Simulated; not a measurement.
SiO$_{2}$:
```
SiO2
1.0
    2.62441     0.00000     0.00000
   -1.31220     2.27280     0.00000
    0.00000     0.00000    11.65250
Si O
2 4
Direct
  0.33333   0.66667   0.25000
  0.66667   0.33333   0.75000
  0.33333   0.66667   0.65668
  0.66667   0.33333   0.15668
  0.66667   0.33333   0.34332
  0.33333   0.66667   0.84332
```

Relaxed with PBE. Special points in fractions of this cell's reciprocal vectors: Γ (0.000, 0.000, 0.000); M (0.500, 0.000, 0.000); K (0.333, 0.333, 0.000); A (0.000, 0.000, 0.500); L (0.500, 0.000, 0.500); H (0.333, 0.333, 0.500).

Task: List the band energies nearest the valence-band maximum at these points for PBE (plane waves, PAW).

Result: In eV from the valence-band maximum; about four levels below and three above (degenerate sets whole), none deeper than 8.9 eV; points with the same levels are listed once.

| k | below | above |
|---|---|---|
| Γ | -0.65 -0.65 -0.65 -0.65 | 3.19 3.46 8.38 |
| M | -1.76 -1.76 -0.17 -0.09 | 4.00 4.05 6.55 |
| K | -4.06 -4.06 -4.06 0.00 0.00 | 5.49 5.54 7.72 7.72 |
| A | -0.65 -0.65 -0.65 -0.65 | 3.33 3.33 8.64 8.64 |
| L | -1.76 -1.76 -0.13 -0.13 | 4.02 4.02 6.63 6.63 |
| H | -4.07 -4.07 -4.06 -4.06 0.00 0.00 | 5.52 5.52 7.72 7.72 |

Space group P6_3/mmc. A made-up cell: these elements were put on the sites of a structure type; the Crystallography Open Database files this formula in space group No. 194, but the cells were not matched. It is not the phase usual at ambient conditions (space group No. 92, 152, 154). Symmetry was held in the PBE relaxation; whether a distortion lowers the energy is not shown. The volume moved by 58 % from the start of the relaxation. A crystal of weakly bound layers computed without a dispersion correction: the cell and the soft elastic constants depend strongly on that.

Potentials: the later of the program's two PAW sets.
